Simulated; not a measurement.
A plane-wave DFT run (scalar-relativistic PAW potentials unless the input names others): input and command.

```yaml
crystal:
  lattice:
    - [0.0, 5.6135987682, 5.6135987682]
    - [5.6135987682, 0.0, 5.6135987682]
    - [5.6135987682, 5.6135987682, 0.0]
  atoms:
    - { symbol: "Y", position: [0.272030111, 0.272030111, 0.727969889] }
    - { symbol: "Y", position: [0.727969889, 0.727969889, 0.272030111] }
    - { symbol: "Y", position: [0.727969889, 0.272030111, 0.272030111] }
    - { symbol: "Y", position: [0.272030111, 0.727969889, 0.727969889] }
    - { symbol: "Y", position: [0.272030111, 0.727969889, 0.272030111] }
    - { symbol: "Y", position: [0.727969889, 0.272030111, 0.727969889] }
    - { symbol: Bi, position: [0.0, 0.0, 0.0] }
    - { symbol: S, position: [0.5, 0.5, 0.5] }
basis:
  ecutwfc: 420
kpoints:
  mp_grid: { grid: [6, 6, 6] }
hamiltonian:
  xcs: pbe
scf:
  occupations: { method: gaussian, width: 0.1 }
  max_iter: 100
output:
  forces: true
  eigenvalues: true
  stress: true
```

```bash
dft run input.yaml --threads 1 --pin off --max-ram 2560MiB --backend cpu --events-out ev --progress --plain --runs-dir out
```

Task: Will this input run?

Result: The program refuses it, because of a misspelt key (the key hamiltonian.xc typed as xcs). With the key spelt rightly it is accepted.

Abridged log:
```
Error: YAML parse error: error: line 20 column 3: unknown field `xcs`, expected one of xc, dispersion, noncollinear_xc, pseudopotentials, hubbard, deformation_potential_offset, integrals
  --> <input>:20:3
   |
18 |   mp_grid: { grid: [6, 6, 6] }
19 | hamiltonian:
20 |   xcs: pbe
   |   ^ unknown field `xcs`, expected one of xc, dispersion, noncollinear_xc, pseudopotentials, hubbard, deformation_potential_offset, integrals
21 | scf:
22 |   occupations: { method: gaussian, width: 0.1 }
   |
```